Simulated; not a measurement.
FGe2:
```xyz
6
Lattice="4.1485 0.0000 0.0000 -2.0743 3.5927 0.0000 0.0000 0.0000 41.0000" Properties=species:S:1:pos:R:3 pbc="T T F"
Ge     2.0743     1.1976    18.5220
Ge     0.0000     0.0000    19.2550
Ge     0.0000     0.0000    21.7450
Ge     0.0000     2.3951    22.4780
F      2.0743     1.1976    16.7601
F      0.0000     2.3951    24.2399
```
Free-standing layer in the xy plane with vacuum along z and no interaction between images.

In-plane strain on the PBE-relaxed layer, atoms relaxed; the unnamed program at the PBE level (PAW). Strained cells keep their symmetry and size, so buckling under compression is not allowed; words on stability below refer to the unstrained layer.

```
strain x / y (%)  ΔE (meV/atom)  tension xx (N/m)  tension yy (N/m)  thickness (Å)  work function (eV)
----------------  -------------  ----------------  ----------------  -------------  ------------------
-2 / -2                     6.1             -2.08             -2.08           7.52                6.91
-1 / 0                      0.6             -0.78             -0.17           7.49                7.03
0 / 0                       0.0              0.00              0.00           7.48                7.07
1 / 0                       0.5              0.70              0.16           7.47                7.08
2 / 2                       5.2              1.62              1.62           7.45                7.11
```

Space group P-3m1 (diamond (111) sheet of 2 bilayers). The layer was typed in or built on a layer type; whether it exists free-standing was not checked. Symmetry was held in the PBE relaxation; its stability against distortions is not shown here.

Potentials: the later of the program's two PAW sets.
